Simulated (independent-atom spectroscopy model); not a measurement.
Monte Carlo simulation with 6000 electron tracks, free-atom Dirac elastic cross sections and the Joy-Luo stopping power; no straggling, secondaries or channelling. Densities come from database cells, mostly DFT-relaxed, and some compounds are hypothetical. Beam energy 30 keV, normal incidence.

Q: Order these materials by depth holding 99 % of tracks (nm), smallest first.
A. Nb₅Ga₁₃ (8.029 g/cm³)
B. Y₅Mo₂O₁₂ (5.501 g/cm³)
C. Ba₃InRu₂O₉ (6.626 g/cm³)
D. Lu₅CuPb₃ (11.069 g/cm³)
E. SiBr₄ (3.156 g/cm³)
F. Rb₃NiO₂ (3.791 g/cm³)

A: D (1700), A (2200), C (2700), B (3200), F (4800), E (5800).

Time and hardware: 6 timed runs behind this (inputs of 12 to 30 atoms) took 1.3 to 2.2 s of wall time each (median 1.9 s), on one thread of Intel Xeon at 2.6 GHz (Ice Lake). The hosts were shared with other jobs.
